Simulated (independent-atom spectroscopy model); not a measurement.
X-ray reflectivity of V / Al₂O₃

Simulated: specular X-ray reflectivity by Parratt recursion with Névot-Croce roughness and Henke factors; no beam divergence or background; θ is the grazing angle of incidence, not 2θ. Photon energy 6930.3 eV; layers from the top.

```tsv
layer	density (g/cm³)	thickness (nm)	roughness of its top (nm)
V	5.35	1.81	0.6
Al₂O₃	3.95	substrate	0.6
```

(θ (°), log₁₀ R): (0.100, -0.02), (0.150, -0.03), (0.200, -0.04), (0.250, -0.06), (0.300, -0.09), (0.350, -0.61), (0.400, -1.14), (0.450, -1.47), (0.500, -1.72), (0.550, -1.93), (0.600, -2.11), (0.650, -2.26), (0.700, -2.40), (0.750, -2.53), (0.800, -2.65), (0.850, -2.76), (0.900, -2.87), (0.950, -2.97), (1.000, -3.07), (1.050, -3.16), (1.100, -3.26), (1.150, -3.35), (1.200, -3.44), (1.250, -3.53), (1.300, -3.62), (1.350, -3.71), (1.400, -3.79), (1.450, -3.88), (1.500, -3.97), (1.550, -4.06), (1.600, -4.15), (1.650, -4.25), (1.700, -4.34), (1.750, -4.43), (1.800, -4.53), (1.850, -4.63), (1.900, -4.72), (1.950, -4.82), (2.000, -4.92), (2.050, -5.03)

The reflectivity stays below one half from 0.35° on. Away from its ends the grid shows no minima deeper than 0.02 in log₁₀ R, and log₁₀ R is -5.0 at 2.05°.
